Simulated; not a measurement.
Relaxed As (A7 type, space group R-3m):

```xyz
2
Lattice="1.8917 1.0922 3.3698 -1.8917 1.0922 3.3698 0.0000 -2.1844 3.3698" Properties=species:S:1:pos:R:3 pbc="T T T"
As     0.0000     0.0000     2.3280
As     0.0000     0.0000     7.7814
```

In each cell atom 2 (As, nearest neighbour As at 2.535 Å; its periodic images, 3.78 Å or more away, move with it) moves by s·(0.000, 0.000, 1.000) (along Cartesian z), the rest being held.

All values below come from PBE-D3(BJ) (plane waves to 420 eV, PAW, scalar-relativistic). k mesh 9×9×9 (Γ-centred), Fermi-Dirac smearing 0.05 eV. E stands for the smeared free energy. With partly filled bands, energies and forces of such displacements shift with the k mesh and the smearing. As was relaxed with its symmetry unable to fall. Its forces nearly vanish on an 11×11×11 mesh, but on the 9×9×9 mesh used here a force of 0.017 eV/Å along +z remains on atom 2 at s = 0, so the curve has a small slope there. The zero of ΔE is the undisplaced structure. The last digit holds for this mesh only.

```json
[
 {"s (Å)": "-0.250", "ΔE (meV/cell)": "168.0"},
 {"s (Å)": "-0.200", "ΔE (meV/cell)": "120.9"},
 {"s (Å)": "-0.150", "ΔE (meV/cell)": "75.6"},
 {"s (Å)": "-0.100", "ΔE (meV/cell)": "37.0"},
 {"s (Å)": "-0.050", "ΔE (meV/cell)": "10.3"},
 {"s (Å)": "0.000", "ΔE (meV/cell)": "0.0"},
 {"s (Å)": "0.050", "ΔE (meV/cell)": "9.4"},
 {"s (Å)": "0.100", "ΔE (meV/cell)": "40.3"},
 {"s (Å)": "0.150", "ΔE (meV/cell)": "93.7"},
 {"s (Å)": "0.200", "ΔE (meV/cell)": "169.9"},
 {"s (Å)": "0.250", "ΔE (meV/cell)": "withheld"}
]
```

Question: Fit a polynomial form (powers 2, 3, 4) to the given rows and predict ΔE at s = 0.250.

Answer: Least squares on the 10 given rows: ΔE = (3958)·s² + (3004)·s³ + (-8268)·s⁴, in meV/cell with s in Å; root-mean-square residual 0.90 meV/cell. At 0.250 the fit gives 262.0 meV/cell; the calculation gives 268.6 meV/cell, so the extrapolation is off by -6.6 (-2.5 %). The quadratic term alone would give 247.4 meV/cell. The form has no linear term, so it can't follow the small slope at s = 0, and part of the miss may come from that.

(A displaced cell: forces are minus the slopes of the energy, force constants its curvatures, and phonons follow from these.)
